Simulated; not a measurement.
The relaxed structure here is a generated cell of TaS2: the first start was made by placing the elements on the sites of a structure type, and the end was not matched to a known phase here, so it may be hypothetical. Known forms of TaS2 include space group No. 164.

The end point of a relaxation of TaS₂. Space group P4₂/mnm (No. 136), rutile type. All values below come from PBEsol (plane waves to 420 eV, PAW, scalar-relativistic).

Space group P4₂/mnm (No. 136); a = b = 5.977 Å, c = 3.300 Å, α = β = γ = 90.00°

```json
[
 {"atom": "Ta", "site": "2a", "symmetry": "m.mm", "x": "0.0000", "y": "0.0000", "z": "0.0000"},
 {"atom": "S", "site": "4g", "symmetry": "m.2m", "x": "0.2071", "y": "0.2071", "z": "0.5000"}
]
```

```yaml
volume_per_atom: 19.65 Å³
band_gap: zero (metallic)
Density of states at the Fermi level: about 0.46 states/eV/atom (0.05 eV Fermi–Dirac broadening, 8×8×14 k-mesh)
shortest_distances: S–Ta 2.41 Å; Ta–Ta 3.30 Å; S–S 3.30 Å
k-mesh: 8×8×14
```

Band energies at high-symmetry points (eV from the Fermi level; labels of this space group; no spin-orbit coupling), from −5 eV up to 1.6 eV:

```json
[
 {"point": "Γ", "energies": "-4.22 -4.22 -3.74 -3.74 -1.86 -1.62 -1.31 -1.23 -1.22 -1.22 -0.54 0.67 0.67 0.69"},
 {"point": "X", "energies": "-4.62 -4.62 -4.41 -4.41 -3.69 -3.69 -1.75 -1.75 -1.67 -1.67 -0.45 -0.45"},
 {"point": "M", "energies": "-3.86 -3.86 -3.78 -3.78 -3.77 -3.77 -2.38 -2.38 -1.47 -1.47 -1.22 -1.22 0.70 0.70"},
 {"point": "Z", "energies": "-4.47 -4.47 -3.26 -3.26 -2.77 -2.77 1.13 1.13"},
 {"point": "R", "energies": "-4.64 -4.64 -3.48 -3.48 -3.45 -3.45 -1.93 -1.93 -0.79 -0.79"},
 {"point": "A", "energies": "-4.46 -4.46 -4.44 -4.44 -2.34 -2.34 -1.80 -1.80 0.51 0.51 0.59 0.59"}
]
```

The calculation was run without spin polarisation, so magnetic order was not tested.

The run could not lose the symmetry of its start, so the end can be a saddle point.
